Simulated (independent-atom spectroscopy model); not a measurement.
Pr₂Ni₁₂P₇: electron backscattering and penetration

Material: Pr₂Ni₁₂P₇, density 7.385 g/cm³ (from a DFT-relaxed cell). Monte Carlo simulation with 6000 electron tracks, free-atom Dirac elastic cross sections and the Joy-Luo stopping power; no straggling, secondaries or channelling.

Beam tilt 0° from the normal.

| beam (keV) | backscatter coefficient | mean exit energy / beam energy | depth holding 99 % of tracks (nm) | median deposition depth (nm) | radius holding 90 % of exits (nm) |
| --- | --- | --- | --- | --- | --- |
| 3 | 0.31 | 0.69 | 60 | 18 | 31 |
| 5 | 0.30 | 0.69 | 130 | 40 | 67 |
| 25 | 0.32 | 0.69 | 1700 | 550 | 1000 |

Run: 1.2 s of CPU time on 1 thread of Intel(R) Xeon(R) Processor @ 2.60GHz (shared host), peak memory 0.87 GiB.
